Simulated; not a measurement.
# KIn2Ga2: what symmetry allows forces and stress to be

```
CELL_PARAMETERS angstrom
-2.41961 2.41961 6.23822
2.41961 -2.41961 6.23822
2.41961 2.41961 -6.23822
ATOMIC_POSITIONS crystal
K 0.00000 0.00000 0.00000
In 0.75000 0.25000 0.50000
In 0.25000 0.75000 0.50000
Ga 0.37823 0.37823 0.00000
Ga 0.62177 0.62177 0.00000
```

These are results of DFT PBEsol, scalar-relativistic, plane waves, PAW, not measurements.

Cutoff 420 eV; k points 10×10×10 on the computed 5-atom cell (Γ-centred); Gaussian smearing, width 0.10 eV; no spin polarisation.

This distorted cell has space group I4/mmm, with 16 operations.

Question: Without a calculation: in which directions can each atom feel a force?

Answer: A force must be left unchanged by every operation that keeps its atom in place, so it lies in the space that those operations leave fixed. Atoms that the group maps onto each other feel forces of one size.
| atom | site symmetry | operations at the site | equivalent to atom | allowed force (Cartesian) |
| --- | --- | --- | --- | --- |
| K1 | 4/mmm | 16 | 1 | none |
| In2 | -4m2 | 8 | 2 | none |
| In3 | -4m2 | 8 | 2 | none |
| Ga4 | 4mm | 8 | 4 | along (0.00, 0.00, 1.00) |
| Ga5 | 4mm | 8 | 4 | along (0.00, 0.00, 1.00) |

That leaves 1 independent force component of 15. A relaxation in this cell that keeps the symmetry moves the atoms in these directions alone.

Question: And the stress tensor?

Answer: It must be invariant under the point group, which leaves 2 independent components: yz, xz, xy vanish; xx = yy.

Question: Do the computed values obey this?

Answer: Yes. Forces (eV/Å):
```
K1   0.000  0.000  0.000
In2  0.000  0.000  0.000
In3  0.000  0.000  0.000
Ga4  0.000  0.000  0.486
Ga5  0.000  0.000 -0.486
```

Stress (GPa, compression positive, xx yy zz yz xz xy): -2.75 -2.75 -4.03 0.00 0.00 0.00. The program imposes the same operations on density, forces and stress, so this confirms the analysis and is no independent test of the calculation.

Cost: the PBEsol single point behind this (5 atoms in its input) needed 29 s on one thread (processor not recorded). The program was a development build.
